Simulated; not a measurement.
# LiAu₄Se₄Cl₄O₁₂: field gradients at two levels of theory

Cell: a computed structure from the Materials Project (it need not be an observed phase), taken as it stands.

```xyz
25
Lattice="4.7411 0.0000 0.0000 -0.3379 10.1099 0.0000 -0.5366 -1.4779 10.8075" Properties=species:S:1:pos:R:3 pbc="T T T"
Li    2.5171    5.3067    0.0859
Se    1.1194    0.9328    2.8856
Se    3.5048    1.5214    9.5563
Se    0.3858    7.1706    1.2482
Se    2.7923    7.6821    7.8768
Au    4.4742    3.8688    1.9055
Au    4.2053   -1.4668   10.7820
Au   -0.5310    4.7683    8.8925
Au   -0.5889    9.3560    5.3738
Cl    2.6336    4.1625    7.3107
Cl    1.2900    4.4612    3.5026
Cl    2.9613    7.4663    4.7736
Cl    0.9537    1.1280    5.9654
O     1.5252    0.2465    1.3356
O     0.6994    5.2571   10.5719
O     4.4472    1.8928    2.4904
O     3.9059    8.2347    0.6631
O     3.9856    5.8354    1.3751
O    -0.0304    0.4176   10.1137
O     3.2127    3.4512    0.2471
O    -0.5258    6.7457    8.2966
O    -0.1329    9.6313    3.4224
O    -0.0602    2.8170    9.4222
O     2.3559    8.3769    9.4146
O     3.6865    9.0978    7.3253
```

Sites (sets of like atoms) are named by element and the number of their first atom in this list.

First run. Level of theory: DFT, PBE, plane waves and PAW, scalar-relativistic, 420 eV cutoff, Γ-centred 7×3×3 k-points, Fermi–Dirac smearing 0.05 eV.

```tsv
site	atom	V_zz (10²¹ V/m²)	η
Se2	2	-29.7	0.09
Se3	3	-30.4	0.16
Se4	4	-31.0	0.18
Se5	5	-29.7	0.10
Au6	6	6.19	0.92
Au7	7	-6.50	0.22
Au8	8	-3.98	0.17
Au9	9	10.01	0.92
Cl11	11	28.7	0.04
Cl13	13	28.3	0.10
O15	15	13.26	0.68
O20	20	13.10	0.70
O22	22	14.29	0.94
O23	23	14.88	0.93
```

Second run. The same atoms and settings, except that the functional is r2SCAN, the cutoff is 500 eV and the mesh is 7×4×3.

Problem. Given the first result, estimate the second.

Solution. 

```tsv
site	atom	V_zz	η	change of V_zz
Se2	2	-31.7	0.07	-2.05
Se3	3	-32.4	0.16	-1.95
Se4	4	-33.0	0.18	-1.96
Se5	5	-31.7	0.08	-2.06
Au6	6	-5.87	0.19	–
Au7	7	-2.60	0.56	+3.90
Au8	8	5.99	0.62	–
Au9	9	6.72	0.30	-3.29
Cl11	11	28.1	0.05	-0.64
Cl13	13	27.7	0.07	-0.59
O15	15	13.97	0.65	+0.71
O20	20	13.80	0.67	+0.70
O22	22	14.90	0.94	+0.61
O23	23	15.41	0.93	+0.53
```

The largest change of V_zz along a kept axis is on Au7, from -6.50 to -2.60. In per cent, |V_zz| changes by +6 to +7 on Se, -60 to -33 on Au, -2 on Cl, +4 to +5 on O (all sites that start above 2, bar those whose gradient vanishes or changes sign or whose main axis turns by over 40°). Where |V_zz| stays above 0.1 and the axes keep their order, η moves most on Au9, from 0.92 to 0.30. On Au6, Au8 the largest principal value lies along another axis in the second run, so the two V_zz can't be compared directly. The table leaves out 11 of the 25 sites, with |V_zz| up to 29.12; their tensors move by 0.83 at most along any direction. The statements above cover all sites.

Spin–orbit coupling is left out, which by the program's warning shifts gradients at and beside heavy atoms such as Au by some per cent, and by up to a factor of two.
For the first run: The largest force is 0.3 eV/Å, so the atoms aren't at the calculated equilibrium and relaxing them would move these values. With these PAW files V_zz is typically within 2 to 3 % of all-electron values, but misses above 10 % occur on Li.
For the second run: At this cell the principal stresses reach 5 GPa in size with r2SCAN, which can matter for small gradients. The largest force is 1.2 eV/Å, so the atoms aren't at the calculated equilibrium and relaxing them would move these values. With these PAW files V_zz is typically within 2 to 3 % of all-electron values, but misses above 10 % occur on Au, Li.

Timing: of two timed runs behind this (inputs of 25 atoms), the shorter took 9.4 min of wall time and the longer 18 min, on 2 threads of Intel Xeon at 2.5 GHz (Skylake/Cascade Lake). Launch command: `dft run input.yaml --threads 2 --pin off --max-ram 5120MiB --backend cpu --events-out ev --progress --plain --runs-dir out`. The hosts were shared, so the times are rough. The program was a development build.
